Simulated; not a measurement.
MgS (rock salt)

```yaml
crystal:
  lattice:
    - [0.00000, 2.59105, 2.59105]
    - [2.59105, 0.00000, 2.59105]
    - [2.59105, 2.59105, 0.00000]
  atoms:
    - { symbol: Mg, position: [0.00000, 0.00000, 0.00000] }
    - { symbol: S, position: [0.50000, 0.50000, 0.50000] }
```

The atoms are displaced by Q × the pattern below (from a DFPT mode at Γ, largest move 1; Q in Å), at fixed cell. It is one choice among 3 degenerate patterns.

| atom | x | y | z |
|---|---|---|---|
| Mg1 | 0.000 | 0.000 | -1.000 |
| S2 | 0.000 | 0.000 | 0.758 |

All values below come from PBEsol (plane waves to 420 eV, PAW, scalar-relativistic). k mesh 11×11×11 (Γ-centred), Fermi-Dirac smearing 0.05 eV. E stands for the smeared free energy. MgS was relaxed with its symmetry unable to fall. The relaxation of MgS began in P3_121 and ended in this group. ΔE is measured from the undisplaced structure.

```json
[
 {"Q (Å)": "-0.2800", "ΔE (meV/cell)": "637"},
 {"Q (Å)": "-0.2333", "ΔE (meV/cell)": "381"},
 {"Q (Å)": "-0.1867", "ΔE (meV/cell)": "withheld"},
 {"Q (Å)": "-0.1400", "ΔE (meV/cell)": "107"},
 {"Q (Å)": "-0.0933", "ΔE (meV/cell)": "43"},
 {"Q (Å)": "-0.0467", "ΔE (meV/cell)": "10"},
 {"Q (Å)": "0.0000", "ΔE (meV/cell)": "0"},
 {"Q (Å)": "0.0467", "ΔE (meV/cell)": "10"},
 {"Q (Å)": "0.0933", "ΔE (meV/cell)": "43"},
 {"Q (Å)": "0.1400", "ΔE (meV/cell)": "107"},
 {"Q (Å)": "0.1867", "ΔE (meV/cell)": "withheld"},
 {"Q (Å)": "0.2333", "ΔE (meV/cell)": "381"},
 {"Q (Å)": "0.2800", "ΔE (meV/cell)": "637"}
]
```

Q: Fit an even polynomial form (powers 2, 4) to the given rows and predict ΔE at Q = -0.1867.

A: Least squares on the 11 given rows: ΔE = (4511)·Q² + (46040)·Q⁴, in meV/cell with Q in Å; root-mean-square residual 0.6 meV/cell. At -0.1867 the fit gives 213 meV/cell; the calculation gives 213 meV/cell, the same to the digits shown. The quadratic term alone would give 157 meV/cell.

(A displaced cell: forces are minus the slopes of the energy, force constants its curvatures, and phonons follow from these.)
